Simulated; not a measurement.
Input and command of a calculation (plane waves; scalar-relativistic PAW potentials unless the input names others):

```yaml
crystal:
  lattice:
    - [-2.9551495633, 2.9551495633, 2.9551495633]
    - [2.9551495633, -2.9551495633, 2.9551495633]
    - [2.9551495633, 2.9551495633, -2.9551495633]
  atoms:
    - { symbol: In, position: [0.0, 0.0, 0.0], spin: 2.0 }
    - { symbol: Si, position: [0.0, 0.5, 0.5] }
    - { symbol: Si, position: [0.5, 0.0, 0.5] }
    - { symbol: Si, position: [0.5, 0.5, 0.0] }
    - { symbol: O, position: [0.4068362458, 0.4068362458, 0.4068362458] }
    - { symbol: O, position: [0.5931637542, 0.0, 0.0] }
    - { symbol: O, position: [0.0, 0.0, 0.5931637542] }
    - { symbol: O, position: [0.0, 0.5931637542, 0.0] }
basis:
  ecutwfc: 420
kpoints:
  mp_grid: { grid: [10, 10, 10] }
hamiltonian:
  xc: pbe
scf:
  occupations: { method: gaussian, width: 0.1 }
  max_iter: 75
output:
  forces: true
  eigenvalues: true
  stress: true
relax:
  adjacent_minimum: "off"
  f_tol: 0.01
  max_steps: 80
  cell: { stress_tol: 0.05 }
```

```bash
dft run input.yaml --threads 1 --pin off --max-ram 2560MiB --backend cpu --events-out ev --progress --plain --runs-dir out
```

Q: Will this input run?

A: The program refuses it, because of a moment without spin polarisation (crystal.atoms[0].spin: not typed → 2.0). Without that key it is accepted.

Abridged log:
```
Error: inconsistent input (magnetization.spin_polarized): false but per-atom `spin:`, `per_species`, `initial_magnetization`, `magnetic_field`, or `spin_locking` is set
```